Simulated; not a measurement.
ReB₂ in space group P6_3/mmc (No. 194; Re on 2c, B on 4f) is relaxed with plane-wave PAW PBE. What lattice parameters of the conventional cell result?

a = 2.910 Å, c = 7.496 Å.

Give the free coordinates with the occupied sites.

In one choice of origin and axes:

```
atom  site  symmetry       x       y       z
----  ----  --------  ------  ------  ------
Re      2c      -6m2  0.3333  0.6667  0.2500
B       4f       3m.  0.6667  0.3333  0.0476
```

Is it a metal or does it have a gap at this level?

No gap at this level.

The first step of the workflow began from a Materials Project structure, measured or hypothetical; the Crystallography Open Database files this formula in space group No. 194, but the cells were not matched. Its standing as an ambient phase is unchecked. Symmetry was held in the PBE relaxation; of distortions, only those at the zone centre were tested. The run is not spin-polarised. Scalar-relativistic: spin–orbit coupling is off unless named, which matters more the heavier the elements.

Potentials: the later of the program's two PAW sets.
